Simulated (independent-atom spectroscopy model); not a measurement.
# X-ray reflectivity of InP / ZrN / Pd / Nb₂O₅ / SrTiO₃

Simulated: specular X-ray reflectivity by Parratt recursion with Névot-Croce roughness and Henke factors; no beam divergence or background; θ is the grazing angle of incidence, not 2θ. Photon energy 6930.3 eV; layers from the top.

| layer | density (g/cm³) | thickness (nm) | roughness of its top (nm) |
| --- | --- | --- | --- |
| InP | 4.8 | 3.37 | 0.85 |
| ZrN | 6.13 | 5.41 | 0.36 |
| Pd | 10.38 | 9.26 | 0.25 |
| Nb₂O₅ | 4.03 | 2.97 | 0.69 |
| SrTiO₃ | 5.12 | substrate | 0.54 |

(θ (°), log₁₀ R): (0.100, -0.02), (0.150, -0.04), (0.200, -0.05), (0.250, -0.07), (0.300, -0.09), (0.350, -0.13), (0.400, -0.21), (0.450, -0.38), (0.500, -0.78), (0.550, -1.15), (0.600, -1.18), (0.650, -1.42), (0.700, -2.06), (0.750, -3.27), (0.800, -2.41), (0.850, -2.26), (0.900, -2.41), (0.950, -2.55), (1.000, -2.52), (1.050, -2.53), (1.100, -2.74), (1.150, -3.20), (1.200, -3.70), (1.250, -3.34), (1.300, -3.12), (1.350, -3.14), (1.400, -3.36), (1.450, -3.74), (1.500, -4.07), (1.550, -4.06), (1.600, -4.01), (1.650, -4.09), (1.700, -4.24), (1.750, -4.33), (1.800, -4.26), (1.850, -4.15), (1.900, -4.09), (1.950, -4.09), (2.000, -4.14), (2.050, -4.25), (2.100, -4.41), (2.150, -4.62), (2.200, -4.89), (2.250, -5.17), (2.300, -5.28), (2.350, -5.18), (2.400, -5.07), (2.450, -5.01), (2.500, -4.99), (2.550, -5.00), (2.600, -5.02), (2.650, -5.08), (2.700, -5.17), (2.750, -5.26), (2.800, -5.28), (2.850, -5.24), (2.900, -5.19), (2.950, -5.18), (3.000, -5.22), (3.050, -5.31)

The reflectivity stays below one half from 0.45° on. Away from its ends the grid shows 7 minima deeper than 0.02 in log₁₀ R, and log₁₀ R is -5.3 at 3.05°.
